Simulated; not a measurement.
**Structure search for TaH₃**

All numbers below come from DFT PBE, scalar-relativistic, plane waves, PAW. All cells share a 420 eV cutoff and Γ-centred k meshes spaced at most about 0.3 Å⁻¹ (about 0.25 or finer for metals, 2π included). No spin polarisation.

The zero of energy is the elements' standard structures at the same level (H₂ as a molecule); no fitted shifts are applied.

Temperature and zero-point effects are left out. Only the structures computed here compete, so a lower one can exist. For metals, differences of a few meV/atom aren't resolved. These runs have no spin–orbit coupling, which can matter for Ta. With hydrogen, zero-point motion can shift formation energies by some tens of meV/atom.

Invented guesses were relaxed alike, and ends that match in structure were merged. ΔE counts from the first row. Coordination counts H atoms around Ta (those within 1.25 times the shortest such distance or 1.15 times the sum of covalent radii, 1.27 where that leaves under three; a plus sign parts nearer from farther groups). The ends were matched against large subsets of the Crystallography Open Database and the Materials Project, so a missing match doesn't prove that a structure is unreported.

| # | reached from | type and space group | atoms | Å³/atom | coordination | ΔE (meV/atom) | gap on mesh (eV) | in databases |
| --- | --- | --- | --- | --- | --- | --- | --- | --- |
| 1 | a cell proposed by chemical analogy | P6_3/m (No. 176) | 8 | 7.7 | Ta 9 | 0 | 0.00 | no match |
| 2 | a relaxed cell, shaken at random and relaxed again | C2 (No. 5) | 8 | 7.9 | Ta 8 | 32 | 0.00 | no match |
| 3 | a cell proposed by chemical analogy | Pnma (No. 62) | 16 | 7.2 | Ta 8 | 75 | 0.00 | no match |
| 4 | Re3B type (Cmcm) | Cmcm (No. 63) | 8 | 7.1 | Ta 9 | 91 | 0.00 | no match |
| 5 | Ni3Sn (D0_19) type (P6_3/mmc) | P6_3/mmc (No. 194) | 8 | 7.1 | Ta 6+6 | 105 | 0.00 | no match |
| 6 | Na3As type (P6_3/mmc) | anti-Na3As, P6_3/mmc (No. 194) | 8 | 6.6 | Ta 11 | 114 | 0.00 | no match |

The lowest: Space group P6_3/m (No. 176), hexagonal, a = 4.967 Å, c = 2.867 Å. Around Ta lie 9 H at 1.97–1.99 Å and 2 Ta at 2.87 Å; H has 3 Ta at 1.97–1.99 Å and 8 H at 2.20–2.39 Å. Its energy over the elements is −0.03 eV/atom. The formation energy is too near zero to say whether this cell lies below the elements. An observed structure of this formula, if there is one, may be missing.

```
CELL_PARAMETERS angstrom
4.96657 0.00000 0.00000
-2.48329 4.30118 0.00000
0.00000 0.00000 2.86655
ATOMIC_POSITIONS crystal
Ta 0.66667 0.33333 0.75000
Ta 0.33333 0.66667 0.25000
H 0.36907 0.28873 0.25000
H 0.71127 0.08034 0.25000
H 0.91966 0.63093 0.25000
H 0.08034 0.36907 0.75000
H 0.63093 0.71127 0.75000
H 0.28873 0.91966 0.75000
```

The second: Space group C2 (No. 5), monoclinic, a = 8.470 Å, b = 4.865 Å, c = 3.091 Å, β = 95.3°. Ta is surrounded by 8 H at 1.88–2.04 Å, 2 Ta at 2.90 Å, 4 H at 2.92–3.08 Å, 2 Ta at 3.09 Å and 1 H at 3.22 Å; around H on its first site lie 1 H at 1.89 Å, 3 Ta at 1.92–2.04 Å, 2 H at 2.10–2.15 Å and 2 H at 2.30–2.37 Å; H on its second site has 1 H at 1.73 Å, 1 H at 1.85 Å, 3 Ta at 1.88–2.00 Å, 1 H at 2.15 Å and 2 H at 2.34–2.37 Å; around H on its third site lie 2 Ta at 1.88–1.93 Å, 1 H at 1.89 Å, 2 H at 2.02–2.10 Å and 2 H at 2.30–2.34 Å. Counting H atoms around Ta, the first has Ta 9 and the second has Ta 8. Cells relaxed within their symmetry can be saddle points. Some structure types and database cells were kept out of the candidates from the start, so a known form may be missing.
